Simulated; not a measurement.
**PaTe (rocksalt structure)**

Computed with an electronic-structure code (plane waves, PAW, 420 eV cutoff): PBE, scalar-relativistic, collinear spin, 10×10×10 k-mesh, Gaussian smearing of 0.05 eV. The datasets are the program's generated set soft_2.

```
CELL_PARAMETERS angstrom
0.00000 3.07111 3.07111
3.07111 0.00000 3.07111
3.07111 3.07111 0.00000
ATOMIC_POSITIONS crystal
Pa 0.50000 0.50000 0.50000
Te 0.00000 0.00000 0.00000
```

The cell was built from a prototype; rock salt is the usual structure of such lanthanide and actinide compounds.

Magnetic state: ferromagnetic, site spin moments Pa 0.65 μB.

The cell above was scaled in volume, its shape and atoms being fixed by the lattice's symmetry. Energies are counted from the cell above.

```
V (Å³/atom)  ΔE (meV/atom)  P (GPa)  largest moment (μB)
      27.37           23.5      5.0                 0.00
      27.81           12.5      3.3                 0.00
      28.39              ?        ?                    ?
      28.97            0.0      0.0                 0.65
      29.55            3.0     -1.6                 0.69
      30.12           11.5     -3.0                 0.73
      30.99           32.6     -4.5                 0.97
      31.86           60.4     -5.9                 1.08
```

(1) Fill in the withheld row.

(2) Can a bulk modulus be trusted from these points?

Answers:

(1) ΔE (meV/atom): 3.1, P (GPa): 1.8, largest moment (μB): 0.59.

(2) No. The site moments jump between neighbouring points, so the points belong to different magnetic states and not to one curve.

The magnetic state changes along the curve.

For elements this heavy, spin–orbit coupling would shift levels and gaps; it isn't included here. The run wasn't fully tested for a lower electronic state. Site moments are of spin, integrated over atomic spheres. A displaced or strained copy of the relaxed cell lay 0.5 meV/atom lower, so on this mesh the structure isn't a minimum; in a metal a finer mesh can change so small a difference.

Timing: 9 of the runs behind this (inputs of 2 atoms) took 2.9 to 13 s of wall time each (median 3.2 s), on 2 threads (processor not recorded). The program was a development build.
